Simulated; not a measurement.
Given:

CdO:
```xyz
2
Lattice="2.8814 0.0000 0.0000 0.0000 2.8814 0.0000 0.0000 0.0000 2.8814" Properties=species:S:1:pos:R:3 pbc="T T T"
Cd     0.0000     0.0000     0.0000
O      1.4407     1.4407     1.4407
```

This is the PBEsol-relaxed structure.

Task: All from PBEsol (plane waves, PAW), unless another level is named. Estimate the electronic character.

Result: metallic (no gap).

Task: And the density of states at the Fermi level?

Result: 0.12 states/eV per atom (mean over ±0.08 eV).

Task: And the formation energy from the elements (no fitted shifts)?

Result: -63 kJ/mol of atoms.

Task: Predict the gap with spin–orbit coupling.

Result: none (metallic).

Space group Pm-3m (CsCl type). The start of the workflow was typed in or built on a structure type; neither database checked (COD, Materials Project) lists it. It is not the phase usual at ambient conditions (space group No. 225). The PBEsol relaxation kept the symmetry of its start. At this level the phase is mechanically unstable. The references are the lowest solids computed at this level, not always the standard phases (solids in place of the gases). Spin–orbit coupling is left out wherever it is not named.

Potentials: the earlier of the program's two PAW sets. The files were generated under PBE; for other functionals the program regenerates the frozen cores, and for LDA and PBEsol the local potential too.
